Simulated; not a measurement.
InSb:
```
InSb
1.0
    4.59693     0.00000     0.00000
   -2.29846     3.98106     0.00000
    0.00000     0.00000     7.56513
In Sb
2 2
Direct
  0.33333   0.66667   0.00044
  0.66667   0.33333   0.50044
  0.33333   0.66667   0.37456
  0.66667   0.33333   0.87456
```

Relaxed with PBEsol.

### Question
Decompose the optical modes at the zone centre into irreducible representations, and say which are infrared and Raman allowed.

### Answer
Point group 6mm: Γ_opt = A1 + 2B1 + E1 + 2E2. Infrared: A1, E1. Raman: A1, E1, E2.

### Question
Assign frequencies (DFPT, PBEsol in a plane-wave PAW code).

### Answer
E2 28, B1 125, B1 155, E2 169, A1 173, E1 175 cm⁻¹.

Subscripts of B labels follow the axes of the standard setting.

Space group P6_3mc (wurtzite). The start of the workflow was typed in or built on a structure type; neither database checked (COD, Materials Project) lists it. It is not the phase usual at ambient conditions (space group No. 216). The cell was relaxed with PBEsol under the symmetry of its start; of distortions, only those at the zone centre were tested. As this level gives no gap, phonon frequencies hold no LO–TO term and depend on the k-mesh and smearing (Fermi–Dirac, 0.1 eV here). Scalar-relativistic: spin–orbit coupling is off unless named, which matters more the heavier the elements.

Potentials: the later of the program's two PAW sets.
